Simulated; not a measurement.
Rb₂PtCl₆:
```xyz
9
Lattice="0.0000 4.9936 4.9936 4.9936 0.0000 4.9936 4.9936 4.9936 0.0000" Properties=species:S:1:pos:R:3 pbc="T T T"
Rb     2.4968     2.4968     2.4968
Rb     7.4904     7.4904     7.4904
Pt     0.0000     0.0000     0.0000
Cl     4.9936     7.6519     4.9936
Cl     4.9936     2.3353     4.9936
Cl     2.3353     4.9936     4.9936
Cl     7.6519     4.9936     4.9936
Cl     4.9936     4.9936     7.6519
Cl     4.9936     4.9936     2.3353
```

Relaxed with r²SCAN. Independent-particle spectrum: no excitons, no local fields, no scissors shift; 0.1 eV broadening; ε₁ of the summed bands alone.

Tabulate the dielectric function from DFT-r²SCAN with PAW potentials.



```tsv
E (eV)	ε₁ xx	ε₂ xx
0.0	3.83	0.00
0.4	3.85	0.00
0.8	3.89	0.00
1.2	3.98	0.00
1.6	4.11	0.00
2.0	4.34	0.00
2.4	4.78	0.04
2.8	5.52	0.49
3.2	5.87	2.39
3.6	4.37	4.55
4.0	1.84	1.80
4.4	3.52	0.04
4.8	6.67	2.44
5.2	2.87	5.73
5.6	1.08	4.17
6.0	-0.21	0.11
6.4	1.67	0.00
6.8	2.51	0.03
7.2	3.07	0.34
7.6	3.44	0.53
8.0	3.99	0.79
8.4	4.71	1.54
8.8	4.26	2.87
9.2	3.80	3.28
9.6	3.08	4.71
10.0	1.96	3.45
10.4	1.63	3.91
10.8	0.22	3.60
11.2	0.83	1.74
11.6	1.77	1.78
12.0	1.80	2.65
```

From ε at 3.1 eV (xx: 6.17 + 1.84i), find n, k, the normal reflectivity and the absorption coefficient.

n = 2.51, k = 0.366, R = 19 %, α = 2kE/ħc = 110000 cm⁻¹.

With all bands, ε∞ without local fields is 3.90.

Space group Fm-3m. The workflow started from a Materials Project entry (that database holds measured and hypothetical structures alike); the Crystallography Open Database files this formula in space group No. 225, but the cells were not matched. Whether it is the stable phase at ambient conditions was not checked. Symmetry was held in the r²SCAN relaxation; whether a distortion lowers the energy is not shown. No spin polarisation was allowed. Scalar-relativistic: spin–orbit coupling is off unless named, which matters more the heavier the elements.

Potentials: the later of the program's two PAW sets.
